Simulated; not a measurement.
Data:

BaZrO3:
```xyz
5
Lattice="4.1806 0.0000 0.0000 0.0000 4.1806 0.0000 0.0000 0.0000 4.1806" Properties=species:S:1:pos:R:3 pbc="T T T"
O      0.0000     2.0903     2.0903
O      2.0903     0.0000     2.0903
O      2.0903     2.0903     0.0000
Ba     0.0000     0.0000     0.0000
Zr     2.0903     2.0903     2.0903
```

This is the PBEsol-relaxed structure.

Problem. All from plane-wave PAW PBEsol, unless another level is named. Predict the Born charges (a third of the trace).

Solution. O -2.95, Ba +2.75, Zr +6.10 e.

Problem. Predict the electronic dielectric constant ε∞ (DFPT).

Solution. 4.93.

Space group Pm-3m (cubic perovskite). The cell was relaxed with PBEsol under the symmetry of its start. The run is not spin-polarised. Scalar-relativistic: spin–orbit coupling is off unless named, which matters more the heavier the elements.

Potentials: the later of the program's two PAW sets.
